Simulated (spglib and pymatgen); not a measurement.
Simulated powder pattern, Cu Kα, λ = 1.54184 Å (kinematic, ideal powder, no thermal factors, no anomalous dispersion; the 14 strongest lines at most, above 1 %, up to 2θ = 90°):

| 2θ (°) | I/Imax (%) |
|---|---|
| 23.23 | 100 |
| 38.38 | 80 |
| 45.34 | 50 |
| 55.41 | 14 |
| 60.87 | 20 |
| 69.41 | 27 |
| 74.30 | 15 |
| 82.21 | 8.5 |
| 86.88 | 15 |

Question: Which structure gives this pattern?
(A) InSb, F-43m (No. 216), a = b = c = 6.6332 Å, α = β = γ = 90.00°
(B) InSe, R3m, hexagonal axes (No. 160), a = b = 4.0467 Å, c = 25.8256 Å, α = β = 90.00°, γ = 120.00°
(C) InBi, P4/nmm, origin choice 1 (No. 129), a = b = 4.9108 Å, c = 5.2223 Å, α = β = γ = 90.00°
(D) GaSb, F-43m (No. 216), a = b = c = 6.1372 Å, α = β = γ = 90.00°

Answer: A, InSb, F-43m (No. 216), a = b = c = 6.6332 Å, α = β = γ = 90.00°

Other candidates: GaSb, DFT-relaxed, Materials Project mp-1156; InSe, DFT-relaxed, Materials Project mp-22691; InBi, DFT-relaxed, Materials Project mp-23313.

Coordinates from mp-20012 of the Materials Project (computed, not measured). (spglib and pymatgen; tolerance 0.01 Å.)
